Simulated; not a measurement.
The relaxed structure here is a generated cell of Al2O3: the first start was made by a random draw of sites in a space group, and the end was not matched to a known phase here, so it may be hypothetical. Known forms of Al2O3 include space group No. 167.

A relaxed structure of Al$_{2}$O$_{3}$. Space group Im-3m (No. 229). Level of theory: r2SCAN (plane waves to 500 eV, PAW, scalar-relativistic).

```xyz
10
Lattice="-2.9604 2.9604 2.9604 2.9604 -2.9604 2.9604 2.9604 2.9604 -2.9604" Properties=species:S:1:pos:R:3 pbc="T T T"
Al     1.4802     1.4802     1.4802
Al     1.4802     1.4802    -1.4802
Al     1.4802    -1.4802     1.4802
Al    -1.4802     1.4802     1.4802
O      1.4802     2.9604     0.0000
O      1.4802     0.0000     2.9604
O      0.0000     1.4802     2.9604
O      2.9604     1.4802     0.0000
O      2.9604     0.0000     1.4802
O      0.0000     2.9604     1.4802
```

```json
{
  "volume_per_atom": "10.38 Å³",
  "band_gap": "zero (metallic)",
  "Density of states at the Fermi level": "about 0.21 states/eV/atom (0.05 eV Fermi–Dirac broadening, 11×11×11 k-mesh)",
  "shortest_distances": "Al–O 2.09 Å; O–O 2.09 Å; Al–Al 2.96 Å",
  "k-mesh": "11×11×11"
}
```

Band energies at high-symmetry points (eV from the Fermi level; labels of this space group; no spin-orbit coupling), from −5 eV up to 3.3 eV:

```tsv
point	energies
Γ	-4.45 -3.56 -3.56 -3.56 -2.60 -2.60 -2.60 -2.07 -2.07 -2.07 1.72 2.62 2.62 2.62
H	-2.94 -2.31 -2.31 -2.31 -1.04 -1.04 -1.04 -0.72 -0.72 1.98 1.98 1.98 2.96
N	-4.81 -4.60 -3.02 -2.65 -1.87 -1.75 -1.36 -0.95 0.06 0.37 0.50 1.46 1.90
P	-4.58 -4.58 -4.58 -2.83 -2.83 -1.70 -0.67 -0.05 -0.05 -0.05 1.54 1.54 1.54
```

The run was done without spin polarisation, so a magnetic state was not tried.

The run could not lose the symmetry of its start, so the end can be a saddle point.

All atoms sit on sites fixed by symmetry, so only the cell could relax.
